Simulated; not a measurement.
Problem. Each is relaxed and computed with plane-wave PAW r²SCAN. Which is the only one with a gap?
(A) Lu2C, R-3m (Lu on 6c, C on 3b)
(B) SiGe, R-3m (Ge on 3a, Si on 3b)
(C) TePb2S, R-3m (Te on 3b, Pb on 6c, S on 3a)
(D) Tb2C, R-3m (Tb on 6c, C on 3a)

Solution. C, TePb2S, R-3m (Te on 3b, Pb on 6c, S on 3a). TePb2S: gap 0.88 eV; SiGe: metal; Lu2C: metal; Tb2C: metal. The 4f shell is in the valence, and the state reached may lie above the lowest one. Spin orders computed, not proven ground states: Tb2C, R-3m (Tb on 6c, C on 3a) ferromagnetic. Typed or built starts, not in the databases checked: SiGe, R-3m (Ge on 3a, Si on 3b). Standing as an ambient phase not checked: TePb2S, R-3m (Te on 3b, Pb on 6c, S on 3a); Lu2C, R-3m (Lu on 6c, C on 3b); Tb2C, R-3m (Tb on 6c, C on 3a). All cells were relaxed under the symmetry of their starts (and spin orders); stability against distortions was not tested throughout. No Hubbard U is applied. Scalar-relativistic: spin–orbit coupling is off unless named, which matters more the heavier the elements.

Potentials: the later of the program's two PAW sets.
